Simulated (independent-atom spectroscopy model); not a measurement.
Calculated: specular X-ray reflectivity by Parratt recursion with Névot-Croce roughness and Henke factors; no beam divergence or background; θ is the grazing angle of incidence, not 2θ. Photon energy 10000 eV (λ = 1.2398 Å).

Task: A film of ZnO lies on Si (density 2.33 g/cm³, roughness 0.26 nm). What thickness, density and surface roughness give this curve?

```tsv
θ (°)	log₁₀ R
0.08	-0.03
0.11	-0.04
0.14	-0.06
0.17	-0.08
0.2	-0.12
0.23	-0.18
0.26	-0.43
0.29	-0.97
0.32	-1.15
0.35	-1.79
0.38	-1.52
0.41	-1.97
0.44	-2.39
0.47	-2.02
0.5	-2.38
0.53	-3.15
0.56	-2.50
0.59	-2.61
0.62	-3.60
0.65	-3.13
0.68	-2.87
0.71	-3.36
0.74	-4.32
0.77	-3.29
0.8	-3.34
0.83	-4.37
0.86	-4.04
0.89	-3.57
0.92	-3.88
0.95	-5.67
0.98	-4.07
1.01	-3.91
1.04	-4.45
1.07	-4.96
1.1	-4.23
1.13	-4.28
1.16	-4.92
1.19	-4.81
1.22	-4.45
1.25	-4.64
1.28	-5.12
1.31	-4.85
1.34	-4.70
1.37	-4.95
1.4	-5.18
1.43	-4.97
1.46	-4.95
1.49	-5.18
1.52	-5.25
1.55	-5.13
```

Result: The curve was made with thickness 31.1 nm, density 5.57 g/cm³ and roughness 0.92 nm. In a fit the fringe spacing fixes the thickness, the fringe contrast, and the critical angle where the film's is the higher one, the density, and the decay at high angle the roughness. Three successive clear minima on this grid, from 1.28° to 1.52°, give λ/(2Δsin θ) ≈ 30 nm without a refraction correction.
